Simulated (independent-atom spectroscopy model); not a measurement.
## Angle-resolved photoemission from 1.1 nm Cu on SiO₂

Calculated: angle-resolved photoelectron peak ratio of a uniform film on a substrate, with effective attenuation lengths from TPP-2M inelastic mean free paths (nominal band gaps) corrected for elastic scattering by the single-scattering albedo, Dirac-Hartree-Slater cross sections, magic-angle geometry in the dipole approximation. Angles are from the surface normal. Film Cu (8.2 g/cm³) on SiO₂ (2.2 g/cm³), photon energy 1253.6 eV, peaks Cu 2p3/2 (film) and O 1s (substrate).

Attenuation lengths: 0.525 nm for the film peak in the film, 0.966 nm for the substrate peak in the film and 2.05 nm in the substrate.

The ratio is R = R∞·[1 − exp(−d/(L_f cos θ))]/exp(−d/(L_s cos θ)), with L_f and L_s the first two lengths and R∞ = 2.526 the ratio of the bulk signals, which holds the third.

| emission angle (°) | film/substrate ratio |
| --- | --- |
| 0 | 6.91 |
| 10 | 7.07 |
| 20 | 7.57 |
| 30 | 8.57 |
| 40 | 10.4 |
| 45 | 12.0 |
| 50 | 14.3 |
| 55 | 17.9 |
